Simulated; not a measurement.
# Stress against strain in Pb

```xyz
2
Lattice="3.4800 0.0000 0.0000 -1.7400 3.0138 0.0000 0.0000 0.0000 5.5900" Properties=species:S:1:pos:R:3 pbc="T T T"
Pb    0.0000    2.0092    1.3975
Pb    1.7400    1.0046    4.1925
```

Atoms are numbered in the order listed.

The cell is COD entry 1537623, as deposited and not checked against the literature; nothing was relaxed.

Spin–orbit coupling is left out, though it moves levels of the heavy atoms by tenths of an eV or more.

The calculation used an electronic-structure code, DFT, PBEsol, all-electron LAPW, scalar-relativistic.

The runs use a Γ-centred 14×14×8 k mesh, Fermi–Dirac smearing of 0.08 eV, basis error target 0.5 meV/atom, no spin polarisation.

The strain is applied along the Cartesian axes of the cell as listed (the other components stay zero). Fractional coordinates are held (clamped ions).

σ is the change of stress from the unstrained cell, whose pressure is 1.00 GPa (positive in compression); in σ tension is positive, so slopes are stress–strain coefficients at that pressure. In a metal the k mesh adds noise.

Only quantities that a quadratic follows smoothly over the whole series are listed; rougher ones are left out.

| εzz | σzz (GPa) | σxx (GPa) |
| --- | --- | --- |
| -0.0200 | -1.98 | -0.83 |
| -0.0100 | -0.96 | -0.40 |
| 0.0000 | 0.00 | 0.00 |
| 0.0200 | 1.76 | 0.70 |

Q: Fit the series and read off the stiffness at zero strain.

A: Least-squares fits y = p0 + p1 x + p2 x² to the rows give σzz (GPa): p1 = 93.5, p2 = -280; σxx (GPa): p1 = 38.3, p2 = -160. So C33 = 93 GPa and C13 = 38 GPa, for these axes.

Q: One run, at εzz = 0.0100, is withheld. Predict its row.

A: The fits give 0.91, 0.37; the run gave 0.91, 0.37.

Timing: 5 timed runs behind this (inputs of 2 atoms) took 54 to 72 s of wall time each (median 55 s), on one thread of Arm Neoverse V1. Launch command: `dft run input.yaml --threads 1 --pin off --max-ram 3072MiB --backend cpu --events-out ev --progress --plain --runs-dir out`. The hosts were shared with other jobs. The program was a development build.
